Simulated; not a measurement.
**How far is this Ge4MoW from the hull?**

These are results of DFT PBE, scalar-relativistic, plane waves, PAW, not measurements. All cells share a 420 eV cutoff and Γ-centred k meshes spaced at most about 0.3 Å⁻¹ (about 0.25 or finer for metals, 2π included). No spin polarisation.

Formation energies are uncorrected and refer to the elements' standard structures at the same level.

All energies are static (0 K, no zero-point motion). These runs have no spin–orbit coupling, which can matter for W.

The competitors are the elements and 6 reference phases of this chemical system (from databases or known types: Ge2Mo, Ge2W, Ge3Mo5, Ge3W5, GeMo3, MoW), relaxed at the same level; other known phases may be missing.

The candidate was reached from: Mo/W ordered on a cell of Ge2Mo.

```
Ge Mo W
1.0
     3.33976    0.00000    0.00000
     0.00000    3.33976    0.00000
     0.00000    0.00000    8.28816
Ge Mo W
4 1 1
Cartesian
  0.0000 0.0000 5.4929
  1.6699 1.6699 1.3381
  0.0000 0.0000 2.7953
  1.6699 1.6699 6.9501
  0.0000 0.0000 0.0000
  1.6699 1.6699 4.1441
```

The lowest competing mixture at this composition:

| phase | space group | source | share of atoms | ΔE_f (eV/atom) |
| --- | --- | --- | --- | --- |
| Ge | - | element | 0.3333 | -0.0032 |
| W | - | element | 0.1667 | 0.000 |
| Ge2Mo | Pnma (No. 62) | COD | 0.5000 | -0.162 |

The lowest database cell of Ge (-0.0032) lies slightly below the reference, hence the non-zero entry.

Problem. What are the hull's energy here, the candidate's formation energy and its margin?

Solution. The hull lies at -0.082 eV/atom, the weighted sum of the last column. The candidate has -0.036 eV/atom, which is 46 meV/atom above it. The candidate matches no cell in the subsets of the Crystallography Open Database and the Materials Project at hand. Such a margin is small enough for a metastable phase. Checks: no imaginary mode on a 2×2×1 q mesh.
